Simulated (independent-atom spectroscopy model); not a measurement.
Calculated by the mixture rule from the Elam, Ravel and Sieber tables (narrow beam). Densities come from database cells, mostly DFT-relaxed, and some compounds are hypothetical. Photon energy 150 keV.

Question: Order these materials by μ/ρ (cm²/g), smallest first.
A. KRb₂CO₃F (3.183 g/cm³)
B. NaTl (7.245 g/cm³)
C. Cs₂PSe₅ (3.911 g/cm³)
D. HoGaCo (9.484 g/cm³)

Answer: A (0.2467), C (0.4524), D (0.7917), B (1.773).
